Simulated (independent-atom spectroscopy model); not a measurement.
Simulated survey. Each area is atoms × Dirac-Hartree-Slater cross section × dipole angular factor (unpolarised light) × TPP-2M mean free path, with flat transmission and tabulated elemental binding energies, so there are no chemical shifts. The TPP-2M gap parameter is set to 0, which shortens the paths if the solid is an insulator. Listed are full shells bound by more than 14 eV, with kinetic energy above 150 eV and area above 1 % of the strongest (a doublet is listed only if both partners pass the cuts on binding and kinetic energy, and then whole if its stronger partner passes 1 %); Auger lines and the 2s levels of N, O and F are left out, and shallow levels are bands in real solids. Conditions: photon energy 1486.7 eV, 54.7° between source and analyser; density 9.163 g/cm³.

Q: Which composition gives this spectrum?

```tsv
binding energy (eV)	relative intensity
16.6	1.9
24.5	0.67
32.1	4.7
33.3	3.3
85.4	15.7
92.5	10.7
95.6	7.1
153.2	2.0
182.0	9.7
229.0	3.0
290.0	3.1
333.1	100.0
342.4	78.0
401.6	7.4
528.2	30.2
537.5	20.7
675.2	54.3
712.1	34.8
766.4	15.1
812.7	7.0
940.0	4.3
966.4	18.5
1168.0	3.2
1330.0	2.4
```

In this model the signal per atom, relative to the largest, is 1.00 for the peak at 333.1, 0.604 for the peak at 528.2, 0.0741 for the peak at 401.6.

A. Th₂SbN₂
B. Th₂SbN
C. Th₂Sb₂N
D. Th₂Sb₃N₂

A: A. Assignments: 16.6 Th 6p3/2, 24.5 Th 6p1/2, 32.1 Sb 4d5/2, 33.3 Sb 4d3/2, 85.4 Th 5d5/2, 92.5 Th 5d3/2, 95.6 Sb 4p, 153.2 Sb 4s, 182.0 Th 5p3/2, 229.0 Th 5p1/2, 290.0 Th 5s, 333.1 Th 4f7/2, 342.4 Th 4f5/2, 401.6 N 1s, 528.2 Sb 3d5/2, 537.5 Sb 3d3/2, 675.2 Th 4d5/2, 712.1 Th 4d3/2, 766.4 Sb 3p3/2, 812.7 Sb 3p1/2, 940.0 Sb 3s, 966.4 Th 4p3/2, 1168.0 Th 4p1/2, 1330.0 Th 4s. Intensity over signal per atom gives Th 100.0/1.00 ≈ 100, Sb 30.2/0.604 ≈ 50, N 7.4/0.0741 ≈ 100, in the ratio 2 : 1 : 2.
